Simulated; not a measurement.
Pt:
```yaml
crystal:
  lattice:
    - [1.37805, 0.79562, 13.73654]
    - [-1.37805, 0.79562, 13.73654]
    - [0.00000, -1.59123, 13.73654]
  atoms:
    - { symbol: Pt, position: [0.86090, 0.86090, 0.86090] }
    - { symbol: Pt, position: [0.58268, 0.58268, 0.58268] }
    - { symbol: Pt, position: [0.30512, 0.30512, 0.30512] }
    - { symbol: Pt, position: [0.69488, 0.69488, 0.69488] }
    - { symbol: Pt, position: [0.41732, 0.41732, 0.41732] }
    - { symbol: Pt, position: [0.13910, 0.13910, 0.13910] }
```

Relaxed with PBEsol. Special points in fractions of this cell's reciprocal vectors: Γ (0.000, 0.000, 0.000); T (0.500, 0.500, 0.500); H2 (0.831, 0.169, 0.500); H0 (0.500, -0.169, 0.169); L (0.500, 0.000, 0.000); S0 (0.334, -0.334, 0.000); S2 (0.666, 0.000, 0.334); F (0.500, 0.000, 0.500).

Q: List the band energies nearest the Fermi level at these points for the unnamed program at the PBEsol level (PAW).

A: In eV from the Fermi level; about four levels below and three above (degenerate sets whole), none deeper than 8.9 eV; points with the same levels are listed once.

| k | below | above |
|---|---|---|
| Γ | -0.62 -0.62 -0.07 -0.07 | 5.55 9.95 10.06 |
| T | -0.34 -0.34 -0.15 -0.15 | 6.92 7.19 12.90 |
| H2 | -0.44 -0.34 -0.21 -0.19 | 4.35 4.44 4.69 |
| L | -0.34 -0.29 -0.29 -0.08 | 0.11 0.15 0.25 |
| S0 | -0.47 -0.29 -0.25 -0.18 | 4.34 4.45 4.67 |
| F | -1.16 -1.14 -0.85 -0.72 | 0.03 0.11 0.18 |

Space group R-3m. The start of the workflow was typed in or built on a structure type; neither database checked (COD, Materials Project) lists it. It is not the phase usual at ambient conditions (space group No. 225). Symmetry was held in the PBEsol relaxation; its stability against distortions is not shown here. No spin polarisation was allowed. Spin–orbit coupling is left out wherever it is not named.

Potentials: the earlier of the program's two PAW sets. The files were generated under PBE; for other functionals the program regenerates the frozen cores, and for LDA and PBEsol the local potential too.
